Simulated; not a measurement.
ZnSe (zinc blende, space group No. 216) under volume change, r²SCAN in a plane-wave PAW code, scaled uniformly.

```
V (Å³/atom)  E − E(relaxed) (meV/atom)  P (GPa)  gap on the k-mesh (eV)
-----------  -------------------------  -------  ----------------------
20.683                             ___      ___                     ___
21.365                            18.7     4.64                    2.14
22.047                             4.4     2.13                    2.00
22.729                             0.0     0.00                    1.87
23.411                             ___      ___                     ___
24.092                            15.0    -3.34                    1.62
24.774                            32.1    -4.65                    1.51
```

Complete the blanks.


- 23.411, E − E(relaxed) (meV/atom): 3.9
- 23.411, P (GPa): -1.80
- 23.411, gap on the k-mesh (eV): 1.74
- 20.683, E − E(relaxed) (meV/atom): 44.5
- 20.683, P (GPa): 7.60
- 20.683, gap on the k-mesh (eV): 2.29

What does a third-order Birch–Murnaghan fit give for V₀, B₀ and B′?

V₀ = 22.73 Å³/atom, B₀ = 65.3 GPa, B′ = 4.4.

How does the gap respond to pressure near equilibrium?

dE_g/d ln V ≈ -4.3 eV, so dE_g/dP = −(dE_g/d ln V)/B₀ ≈ 66 meV/GPa (for the gap sampled on this mesh).

Space group F-43m (zinc blende). Symmetry was held in the r²SCAN relaxation; phonons on a q-mesh show no instability. Scalar-relativistic: spin–orbit coupling is off unless named, which matters more the heavier the elements.

Potentials: the later of the program's two PAW sets.
